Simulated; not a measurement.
HgS:
```cif
data_Hg4S4
_chemical_formula_sum 'S4 Hg4'
_space_group_name_H-M_alt 'F-43m'
_space_group_IT_number 216
_space_group_name_Hall 'F -4 2 3'
_cell_length_a 5.99140
_cell_length_b 5.99140
_cell_length_c 5.99140
_cell_angle_alpha 90.000
_cell_angle_beta 90.000
_cell_angle_gamma 90.000
loop_
_atom_site_label
_atom_site_type_symbol
_atom_site_symmetry_multiplicity
_atom_site_Wyckoff_symbol
_atom_site_fract_x
_atom_site_fract_y
_atom_site_fract_z
_atom_site_occupancy
S1 S 4 c 0.25000 0.25000 0.25000 1
Hg1 Hg 4 a 0.00000 0.00000 0.00000 1
```
(The calculation used a cell of 2 atoms; values per cell refer to that cell.)

Relaxed with DFT-PBE with PAW potentials. Indices refer to the conventional cell of F-43m, a = b = c = 5.9914 Å, α = β = γ = 90.00°.

**Question.** Simulate the powder diffraction pattern (Co Kα, λ = 1.79026 Å; lines above 1 %) up to 2θ = 90°.

**Answer.** Simulated powder pattern, Co Kα, λ = 1.79026 Å (kinematic, ideal powder, no thermal factors, no anomalous dispersion; the 30 strongest lines at most, above 1 %, up to 2θ = 90°):

```
2θ (°)  d (Å)  I/Imax (%)    hkl
------  -----  ----------  -----
29.99   3.459         100  (111)
34.77   2.996          35  (200)
49.99   2.118          50  (220)
59.41   1.806          47  (311)
62.34   1.730         9.7  (222)
73.40   1.498         8.5  (400)
81.27   1.375          21  (331)
83.85   1.340          14  (420)
```

The cell was relaxed with PBE under the symmetry of its start; of distortions, only those at the zone centre were tested. Spin–orbit coupling is left out wherever it is not named.

Potentials: the later of the program's two PAW sets.
